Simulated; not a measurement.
Density of states of a CuSn cell (elements on a bcc lattice, relaxed), per eV and atom, broadened by Gaussian smearing of width 0.1 eV and averaged over bins of 0.4 eV, from 8 eV under the Fermi level at most up to where the solved bands end.

These are results of DFT PBE, scalar-relativistic, plane waves, PAW, not measurements.

Settings: cutoff 420 eV, Γ-centred mesh 5×5×5 on the computed 16-atom cell, Gaussian smearing of 0.10 eV; no spin polarisation.

```
Cu Sn
1.0
     6.63309   -0.00121    0.69959
     0.00770    7.27594    0.10651
     0.69822    0.11540    6.59337
Cu Sn
8 8
Direct
  0.87102 0.96694 0.97180
  0.50091 0.12468 0.09763
  0.13008 0.49009 0.71879
  0.36897 0.46168 0.97640
  0.38335 0.97361 0.46913
  0.89239 0.46696 0.45979
  0.24789 0.79248 0.84499
  0.61041 0.96292 0.73647
  0.99570 0.82183 0.55658
  0.26546 0.31877 0.37030
  0.78410 0.13059 0.35501
  0.50001 0.76321 0.12177
  0.22804 0.14984 0.83988
  0.52597 0.62081 0.56627
  0.94114 0.61800 0.09371
  0.76301 0.31751 0.83363
```

| E − E_F (eV) | total | Cu 3d | Sn 5p | Sn 5s | Cu 4s |
| --- | --- | --- | --- | --- | --- |
| -7.85 | 0.307 | 0.022 | 0.050 | 0.199 | 0.033 |
| -7.45 | 0.421 | 0.044 | 0.058 | 0.277 | 0.037 |
| -7.05 | 0.294 | 0.038 | 0.044 | 0.189 | 0.020 |
| -6.65 | 0.189 | 0.033 | 0.025 | 0.120 | 0.009 |
| -6.25 | 0.089 | 0.018 | 0.009 | 0.058 | 0.004 |
| -5.85 | 0.057 | 0.009 | 0.026 | 0.008 | 0.012 |
| -5.45 | 0.266 | 0.067 | 0.113 | 0.029 | 0.052 |
| -5.05 | 0.463 | 0.156 | 0.188 | 0.040 | 0.072 |
| -4.65 | 0.635 | 0.323 | 0.209 | 0.034 | 0.062 |
| -4.25 | 1.206 | 0.888 | 0.241 | 0.024 | 0.044 |
| -3.85 | 2.398 | 2.075 | 0.247 | 0.023 | 0.038 |
| -3.45 | 3.030 | 2.756 | 0.196 | 0.028 | 0.032 |
| -3.05 | 3.185 | 2.956 | 0.146 | 0.038 | 0.030 |
| -2.65 | 1.958 | 1.732 | 0.131 | 0.060 | 0.022 |
| -2.25 | 0.692 | 0.424 | 0.183 | 0.045 | 0.028 |
| -1.85 | 0.575 | 0.234 | 0.257 | 0.042 | 0.027 |
| -1.45 | 0.539 | 0.154 | 0.292 | 0.045 | 0.027 |
| -1.05 | 0.452 | 0.095 | 0.274 | 0.039 | 0.021 |
| -0.65 | 0.385 | 0.067 | 0.233 | 0.043 | 0.021 |
| -0.25 | 0.358 | 0.053 | 0.222 | 0.042 | 0.020 |
| 0.15 | 0.385 | 0.051 | 0.242 | 0.046 | 0.021 |
| 0.55 | 0.398 | 0.042 | 0.250 | 0.047 | 0.029 |
| 0.95 | 0.343 | 0.032 | 0.216 | 0.040 | 0.028 |
| 1.35 | 0.323 | 0.025 | 0.204 | 0.035 | 0.030 |

The columns after the total are the largest Löwdin projections on the valence shells of the potentials, so they needn't add up, and the weight of a shell that a potential lacks goes to other orbitals. The cell has no gap on the mesh.

Cost: 2 runs of about 15 core-minutes in all (earlier runs that led there not counted), on Intel Xeon Platinum 8488C (Sapphire Rapids) (shared hosts).